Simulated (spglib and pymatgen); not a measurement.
Space group Pbcn (No. 60); a = 4.735 Å, b = 5.751 Å, c = 5.247 Å, α = β = γ = 90.00°

| atom | site | symmetry | x | y | z |
|---|---|---|---|---|---|
| Sn | 4c | .2. | 0.0000 | 0.1654 | 0.7500 |
| O | 8d | 1 | 0.2303 | 0.1071 | 0.4214 |

All Sn atoms are moved by 0.15 Å along [111], the rest is kept.

Which space group has the crystal after this change?

Triclinic, point group 1 (order 1, from 8), Pearson symbol aP12. (No energy is implied.) Sites in one of the equivalent settings:

Space group P1 (No. 1); a = 4.735 Å, b = 5.247 Å, c = 5.751 Å, α = β = γ = 90.00°

```json
[
 {"atom": "Sn", "site": "1a", "symmetry": "1", "x": "0.4835", "y": "0.2335", "z": "0.3181"},
 {"atom": "Sn", "site": "1a", "symmetry": "1", "x": "0.4835", "y": "0.7335", "z": "0.6490"},
 {"atom": "Sn", "site": "1a", "symmetry": "1", "x": "0.9835", "y": "0.7335", "z": "0.1490"},
 {"atom": "Sn", "site": "1a", "symmetry": "1", "x": "0.9835", "y": "0.2335", "z": "0.8181"},
 {"atom": "O", "site": "1a", "symmetry": "1", "x": "0.2697", "y": "0.9214", "z": "0.3929"},
 {"atom": "O", "site": "1a", "symmetry": "1", "x": "0.7303", "y": "0.0786", "z": "0.6071"},
 {"atom": "O", "site": "1a", "symmetry": "1", "x": "0.2303", "y": "0.4214", "z": "0.1071"},
 {"atom": "O", "site": "1a", "symmetry": "1", "x": "0.7697", "y": "0.5786", "z": "0.8929"},
 {"atom": "O", "site": "1a", "symmetry": "1", "x": "0.7697", "y": "0.0786", "z": "0.1071"},
 {"atom": "O", "site": "1a", "symmetry": "1", "x": "0.2303", "y": "0.9214", "z": "0.8929"},
 {"atom": "O", "site": "1a", "symmetry": "1", "x": "0.7303", "y": "0.5786", "z": "0.3929"},
 {"atom": "O", "site": "1a", "symmetry": "1", "x": "0.2697", "y": "0.4214", "z": "0.6071"}
]
```

Coordinates from mp-12978 of the Materials Project (computed, not measured). By spglib and pymatgen, symprec 0.01 Å.
